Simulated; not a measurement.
According to DFT-PBEsol with PAW potentials, Os in the diamond structure (Fd-3m) relaxes to a = 5.501 Å. Os has 4 nearest neighbours from 2.38 Å (tetrahedral).

Electronic character: metallic (no gap). Gap from PBEsol with spin–orbit coupling: none (metallic).

An equation-of-state fit gives a bulk modulus of 223 GPa. The relaxed-ion elastic constants in GPa are C11 = 230, C12 = 221, C44 = 9.4. The elastic constants imply a Debye temperature near 84.6 K. The highest mode at Γ lies at 245 cm⁻¹.

The start of the workflow was typed in or built on a structure type; neither database checked (COD, Materials Project) lists it. It is not the phase usual at ambient conditions (space group No. 194). The cell was relaxed with PBEsol under the symmetry of its start; of distortions, only those at the zone centre were tested. The run is not spin-polarised. As this level gives no gap, shear constants depend on the k-mesh and smearing (Fermi–Dirac, 0.1 eV here). As this level gives no gap, phonon frequencies hold no LO–TO term and depend on the k-mesh and smearing (Fermi–Dirac, 0.1 eV here). Spin–orbit coupling is left out wherever it is not named.

Potentials: the earlier of the program's two PAW sets. The files were generated under PBE; for other functionals the program regenerates the frozen cores, and for LDA and PBEsol the local potential too.
